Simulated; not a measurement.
KMgH3 (cubic perovskite, Pm-3m), PBE (plane waves, PAW). The conduction-band minimum lies at R, with 1 equivalent valley. Second derivatives d²E/dk² of the lowest band at one valley (eV·Å²), along Cartesian directions:

```csv
direction,d²E/dk²
[100],21.48
[010],21.48
[001],21.48
[110],21.47
[101],21.47
[011],21.47
```

Question: Find the principal effective masses, the density-of-states mass and the conductivity mass.

Answer: Off-diagonal terms follow from H_xy = H[110] − (H_xx + H_yy)/2, and m*/mₑ = 7.620 eV·Å² over each eigenvalue: 0.35, 0.35, 0.36. One valley's DOS mass (m₁m₂m₃)^(1/3) = 0.35, conductivity mass 3/(Σ 1/mᵢ) = 0.35 mₑ.

Question: What effective density of states Nc follows at 300 K for parabolic valleys?

Answer: Nc = 2.509e19 × 1 × (0.35)^(3/2) ≈ 5.2e18 cm⁻³.

The workflow started from an entry of the Crystallography Open Database (COD). Whether it is the stable phase at ambient conditions was not checked. The PBE relaxation kept the symmetry of its start; its stability against distortions is not shown here.

Potentials: the later of the program's two PAW sets.

Edges and masses are those of Kohn–Sham bands, whose gap is no quasiparticle gap.
